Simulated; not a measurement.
All numbers below come from DFT PBE, scalar-relativistic, plane waves, PAW. Settings of the last relaxation (6-atom cell): 420 eV, 12×12×6 k points, Gaussian smearing of 0.10 eV, collinear spin.

Formation energies are uncorrected and count from the elements' standard states at the same level.

Task: Give a relaxed trial structure of a trigonal metal that holds C and 2 more elements, with a formation energy near −0.13 eV/atom, about 11 Å³ per atom and a net moment near 0.2 μB per atom, in a cell of 6 atoms. Its symmetry should be P-3m1 (No. 164).

Result: Sc₂CrC₃, space group P-3m1 (No. 164). Around Sc lie 6 C at 2.27–2.32 Å and 3 Cr at 3.10 Å; Cr has 6 C at 2.10 Å and 6 Sc at 3.10 Å; around C on a site of symmetry -3m lie 6 Sc at 2.27 Å; C on a site of symmetry 3m is surrounded by 3 Cr at 2.10 Å and 3 Sc at 2.32 Å.

```yaml
crystal:
  lattice:
    - [3.13099, 0.00000, 0.00000]
    - [-1.56549, 2.71151, 0.00000]
    - [0.00000, 0.00000, 7.77365]
  atoms:
    - { symbol: Sc, position: [0.66667, 0.33333, 0.67627] }
    - { symbol: Sc, position: [0.33333, 0.66667, 0.32373] }
    - { symbol: Cr, position: [0.00000, 0.00000, 0.00000] }
    - { symbol: C, position: [0.00000, 0.00000, 0.50000] }
    - { symbol: C, position: [0.66667, 0.33333, 0.13757] }
    - { symbol: C, position: [0.33333, 0.66667, 0.86243] }
```

The volume per atom is 11.00 Å³, the density is 4.48 g/cm³ and the formation energy is −0.13 eV/atom. The gap on the 12×12×6 mesh of the 6-atom cell is 0 eV (a metal), the net moment per atom is 0.18 μB and the moment by site is Cr 1.0; C 0.2, -0.1 (×2) μB.

The structure comes from a generated guess, relaxed at this level; another structure or a mixture of phases may lie lower. The answer needn't be unique; the calculation gave this one.

The reference form of C is held partly by dispersion forces, which this level lacks. The magnetic state reached may not be the lowest. A structure relaxed within its symmetry needn't be a true minimum. Site moments count only spheres around the atoms; the net moment includes the space between them.

Wall times with 6 atoms in the input, where recorded: PBE single point, 31 s; PBE cell relaxation (2 runs), 4.9 to 6.6 min each. They ran on one thread of AMD EPYC (Zen 3). Launch command: `dft run input.yaml --threads 1 --pin off --max-ram 2560MiB --backend cpu --events-out ev --progress --plain --runs-dir out`. Each time covers all that its run computed. The hosts were shared, so the times are rough. The program was a development build.
